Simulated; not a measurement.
Unnamed-code input:

Unnamed-code input:
```yaml
crystal:
  lattice:
    - [5.6123659678, 0.0, 0.0]
    - [-2.8061829839, 4.8604515035, 0.0]
    - [0.0, 0.0, 13.8263432335]
  atoms:
    - { symbol: In, position: [0.0, 0.0, 0.25] }
    - { symbol: In, position: [0.0, 0.0, 0.75] }
    - { symbol: In, position: [0.3333333333, 0.6666666667, 0.25] }
    - { symbol: In, position: [0.6666666667, 0.3333333333, 0.75] }
    - { symbol: In, position: [0.3333333333, 0.6666666667, 0.917645249] }
    - { symbol: In, position: [0.6666666667, 0.3333333333, 0.082354751] }
    - { symbol: In, position: [0.6666666667, 0.3333333333, 0.417645249] }
    - { symbol: In, position: [0.3333333333, 0.6666666667, 0.582354751] }
    - { symbol: Pt, position: [0.1657355696, 0.3314711392, 0.0904669116] }
    - { symbol: Pt, position: [0.8342644304, 0.6685288608, 0.9095330884] }
    - { symbol: Pt, position: [0.8342644304, 0.1657355696, 0.5904669116] }
    - { symbol: Pt, position: [0.1657355696, 0.8342644304, 0.4095330884] }
    - { symbol: Pt, position: [0.6685288608, 0.8342644304, 0.0904669116] }
    - { symbol: Pt, position: [0.3314711392, 0.1657355696, 0.9095330884] }
    - { symbol: Pt, position: [0.8342644304, 0.6685288608, 0.5904669116] }
    - { symbol: Pt, position: [0.1657355696, 0.3314711392, 0.4095330884] }
    - { symbol: Pt, position: [0.1657355696, 0.8342644304, 0.0904669116] }
    - { symbol: Pt, position: [0.8342644304, 0.1657355696, 0.9095330884] }
    - { symbol: Pt, position: [0.3314711392, 0.1657355696, 0.5904669116] }
    - { symbol: Pt, position: [0.6685288608, 0.8342644304, 0.4095330884] }
kpoints:
  mp_grid: { grid: [9, 9, 3] }
hamiltonian:
  xc: r2scan
  pseudopotentials: { kind: paw }
scf:
  occupations: { method: gaussian, width: 0.1 }
relax:
  f_tol: 0.01
  max_steps: 60
  cell: { stress_tol: 0.015 }
output: { eigenvalues: true }
```

Output (shortened):

```
Relaxation: its limit of steps is 60 (relax.max_steps)
Pseudopotentials: kind: paw
Pseudopotential: In, paw, valence charge 13
Pseudopotential: Pt, paw, valence charge 18
Functional definition: r2SCAN
Crystal: 20 atoms, lattice volume = 377.164 Å³
Basis set: ecut = 500 eV, 9549 PW (Γ), exchange–correlation on 180×180×432 points (64 copies of the dense FFT grid, shifted against one another)
Bands: 192, of which v1, the nominal top of the filled ones, is band 160 counted from 1 (159 counted from 0)
Symmetry: 24 space group operations
Space group: P63/mmc (ITA 194), of the structure as read, at distance tolerance 7.2e-5 Å
k-points: 24 of 243
PAW frozen core: In, regenerated for the run's functional
PAW frozen core: Pt, regenerated for the run's functional
Initial wavefunctions: pseudopotential atomic-orbital guess
Eigensolver: davidson
Functional: x = r2scan, c = r2scan; τ floored in thin density (d = 2e-4 eV/Å³)
all-band conjugate gradients solve this SCF's bands
SCF 1 converged in 9 iterations: F = -195347.667008 eV  dr2 = 7.99e-9
relax step   1: F+E_penalty+E_count = -195347.66700823 eV  Δ(F+E_penalty+E_count) = +0.000e0 eV  max|allowed force component| = 1.085e-2 eV/Å  Δτ_max = 0.0000 Å  P = +0.002 GPa  Ω = 377.164 Å³  (9 SCF iters, dr2 threshold 1.00e-7 eV, accepted)
density extrapolation: transplant  |δρ|_rms = 4.462e-2 e/Å³  SAD shift = 8.204e-3 e/Å³
Crystal: 20 atoms, lattice volume = 377.361 Å³
Initial density: handed on by an earlier stage of this run
Initial wavefunctions: those handed on with the density
SCF 2 converged in 8 iterations: F = -195347.666943 eV  dr2 = 2.02e-9
relax step   2: F+E_penalty+E_count = -195347.66694343 eV  Δ(F+E_penalty+E_count) = +6.479e-5 eV  max|allowed force component| = 1.117e-2 eV/Å  Δτ_max = 0.0030 Å  P = -0.035 GPa  Ω = 377.361 Å³  energy of the carried Pulay correction = -5.942e-5 eV  (8 SCF …
density extrapolation: transplant  |δρ|_rms = 4.461e-2 e/Å³  SAD shift = 3.822e-3 e/Å³
Crystal: 20 atoms, lattice volume = 377.226 Å³
SCF 3 converged in 10 iterations: F = -195347.667132 eV  dr2 = 7.47e-13
relax step   3: F+E_penalty+E_count = -195347.66713191 eV  Δ(F+E_penalty+E_count) = -1.237e-4 eV  max|allowed force component| = 3.817e-4 eV/Å  Δτ_max = 0.0018 Å  P = +0.008 GPa  Ω = 377.226 Å³  energy of the carried Pulay correction = -1.889e-5 eV  (10 SCF iters, accepted)
Crystal: 20 atoms, lattice volume = 377.226 Å³
Initial wavefunctions: pseudopotential atomic-orbital guess (no wavefunctions were taken with the density)
SCF 4 converged in 6 iterations: F = -195347.667152 eV  dr2 = 1.51e-12
relax step   4: F+E_penalty+E_count = -195347.66715189 eV  Δ(F+E_penalty+E_count) = -1.998e-5 eV  max|allowed force component| = 3.793e-4 eV/Å  Δτ_max = 0.0000 Å  P = +0.008 GPa  Ω = 377.226 Å³  stress off target by 9.16e-3 GPa  SCF on the basis re-selected …
SCF converged after 6 iterations
Stability not checked: this state was not tested for a lower state beside it, because too few of the mixer's solves of this state at the end of the SCF gave a …
Free energy (F): -195347.667152 eV
Harris-Foulkes:  -195347.667152 eV  (|F-HF|=2.91e-11)
Internal energy: -195347.652449 eV  (E = F + TS)
E sigma→0 (E₀):  -195347.659800 eV
Entropy (-TS):   -0.014703 eV (-0.735 meV/atom)
Fermi energy:    16.486894 eV
--- Per-component energies (eV) ---
  E_band       = -2716.895232
  E_kinetic    = 9622.439909
  E_local      = -34148.795902  (includes V_loc(G=0)·N_el)
  E_nonlocal   = 5369.526954
  E_hartree    = 13565.047591
  E_xc         = -4617.162812
  E_vxc        = -4919.544812  (∫ρ·V_xc dr)
  E_paw        = -147245.128768  (= ΣΔE_a)
  E_vpaw       = -6091.611377  (= ΣTr[D̂ρ^β])
  E_aug_tail   = 0.001945  (compensation charges beyond the density's cutoff)
  E_vtau       = 320.992831  (kinetic-family band-sum trace: ∫τ·v_τ [+ j·A + Jᵃ·Aᵃ] dr)
  E_ewald      = -37898.527798
  E_core_change = 4.946433  (= ΣΔE_core)
  E_smearing   = -0.014703  (= −TS)
  E_closure    = 0.000000  (closes the sum)
  Σ components = -195347.667152   (vs F -195347.667152, Δ=0.00e0)
--- Forces (eV/Å), atoms counted from 1 ---
  atom   1  In     0.00000000     0.00000000     0.00000000
  atom   2  In     0.00000000     0.00000000     0.00000000
  atom   3  In     0.00000000     0.00000000     0.00000000
  atom   4  In     0.00000000     0.00000000     0.00000000
  atom   5  In     0.00000000     0.00000000     0.00011336
  atom   6  In     0.00000000     0.00000000    -0.00011336
  atom   7  In     0.00000000     0.00000000     0.00011336
  atom   8  In     0.00000000     0.00000000    -0.00011336
  atom   9  Pt     0.00000000    -0.00030752     0.00037928
  atom  10  Pt     0.00000000     0.00030752    -0.00037928
  atom  11  Pt     0.00026632    -0.00015376     0.00037928
  atom  12  Pt    -0.00026632     0.00015376    -0.00037928
  atom  13  Pt     0.00026632     0.00015376     0.00037928
  atom  14  Pt    -0.00026632    -0.00015376    -0.00037928
  atom  15  Pt     0.00000000     0.00030752     0.00037928
  atom  16  Pt     0.00000000    -0.00030752    -0.00037928
  atom  17  Pt    -0.00026632     0.00015376     0.00037928
  atom  18  Pt     0.00026632    -0.00015376    -0.00037928
  atom  19  Pt    -0.00026632    -0.00015376     0.00037928
  atom  20  Pt     0.00026632     0.00015376    -0.00037928
  max |Σ_I F_I| component: 1.53e-16 eV/Å
--- Stress (GPa, compression-positive) ---
        0.009159       0.000000       0.000000
        0.000000       0.009159       0.000000
        0.000000       0.000000       0.005620
  P = ⅓ Tr σ = 0.0080 GPa (0.080 kbar)
  The stress holds the Pulay correction. Without it, at fixed plane waves, as pw.x and ABINIT print it: P = -0.0403 GPa
  The stress includes an estimate of the error left by incomplete SCF convergence (largest component 0.0000 GPa).
--- Band table (eV; the first three rows and the last of 24) ---
  k-point 0: bands = ["-83.6898", "-83.6898", "-83.6855", "-83.6854", "-83.6723", "-83.6723", "-83.6723", "-83.6723", "-83.6702", "-83.6702", "-83.6702", "-83.6702", "-37.5591", "-37.5586", "-37.5463", "-37.5458", "-37.4117", "-37.4117", "-37.4116", …
  k-point 1: bands = ["-83.6898", "-83.6898", "-83.6855", "-83.6854", "-83.6723", "-83.6723", "-83.6723", "-83.6723", "-83.6702", "-83.6702", "-83.6702", "-83.6702", "-37.5590", "-37.5588", "-37.5462", "-37.5459", "-37.4117", "-37.4117", "-37.4117", …
  k-point 2: bands = ["-83.6893", "-83.6893", "-83.6851", "-83.6850", "-83.6728", "-83.6728", "-83.6723", "-83.6723", "-83.6706", "-83.6706", "-83.6702", "-83.6702", "-37.5518", "-37.5513", "-37.5392", "-37.5387", "-37.4110", "-37.4109", "-37.4070", …
  k-point 23: bands = ["-83.6823", "-83.6823", "-83.6789", "-83.6789", "-83.6789", "-83.6789", "-83.6780", "-83.6779", "-83.6711", "-83.6711", "-83.6711", "-83.6711", "-37.4402", "-37.4401", "-37.4279", "-37.4277", "-37.4226", "-37.4226", "-37.4225", …
  band table: 192 of 192 bands, residual norms ≤ 1.0e-3 eV
--- Relaxed structure (3 steps of the walk, 2 accepted, 1 SCFs on fresh bases) ---
  F+E_penalty+E_count = -195347.66715189 eV   max|allowed force component| = 3.793e-4 eV/Å   (the final SCF, on the basis selected at the relaxed cell)
to start a new deck from the relaxed geometry:
  cell:  # Å, volume = 377.2264 Å³
    - [5.6114600292430765, 0.0, 0.0]
    - [-2.8057300146215383, 4.859666937645473, 0.0]
    - [0.0, 0.0, 13.833107087440276]
  atoms:
    - { symbol: In, position: [0.0, 0.0, 0.24999999999999997] }
    - { symbol: In, position: [0.0, 0.0, 0.7499999999999999] }
    - { symbol: In, position: [0.33333333333333337, 0.6666666666666669, 0.24999999999999997] }
    - { symbol: In, position: [0.6666666666666667, 0.33333333333333337, 0.7499999999999999] }
    - { symbol: In, position: [0.33333333333333337, 0.6666666666666669, 0.9177722305194778] }
    - { symbol: In, position: [0.6666666666666667, 0.33333333333333337, 0.0822277694805219] }
    - { symbol: In, position: [0.6666666666666667, 0.33333333333333337, 0.417772230519478] }
    - { symbol: In, position: [0.33333333333333337, 0.6666666666666669, 0.5822277694805219] }
    - { symbol: Pt, position: [0.16570642868665367, 0.33141285737330733, 0.09057583344266491] }
    - { symbol: Pt, position: [0.8342935713133466, 0.6685871426266928, 0.9094241665573348] }
    - { symbol: Pt, position: [0.8342935713133464, 0.16570642868665367, 0.5905758334426648] }
    - { symbol: Pt, position: [0.16570642868665375, 0.8342935713133466, 0.409424166557335] }
    - { symbol: Pt, position: [0.6685871426266927, 0.8342935713133466, 0.09057583344266491] }
    - { symbol: Pt, position: [0.3314128573733073, 0.16570642868665367, 0.9094241665573348] }
    - { symbol: Pt, position: [0.8342935713133466, 0.6685871426266928, 0.5905758334426648] }
    - { symbol: Pt, position: [0.16570642868665367, 0.33141285737330733, 0.409424166557335] }
    - { symbol: Pt, position: [0.16570642868665375, 0.8342935713133466, 0.09057583344266491] }
    - { symbol: Pt, position: [0.8342935713133464, 0.16570642868665367, 0.9094241665573348] }
    - { symbol: Pt, position: [0.3314128573733073, 0.16570642868665367, 0.5905758334426648] }
    - { symbol: Pt, position: [0.6685871426266927, 0.8342935713133466, 0.409424166557335] }
```

Cost: about 13 core-minutes (a rough figure) on shared cores.

Space group P6_3/mmc. The workflow started from a Materials Project entry (that database holds measured and hypothetical structures alike); the Crystallography Open Database copy checked does not list it. Whether it is the stable phase at ambient conditions was not checked. Symmetry was held in the r²SCAN relaxation; whether a distortion lowers the energy is not shown. The run is not spin-polarised. Scalar-relativistic: spin–orbit coupling is off unless named, which matters more the heavier the elements.

Potentials: the later of the program's two PAW sets.

The unnamed code is a plane-wave DFT program.
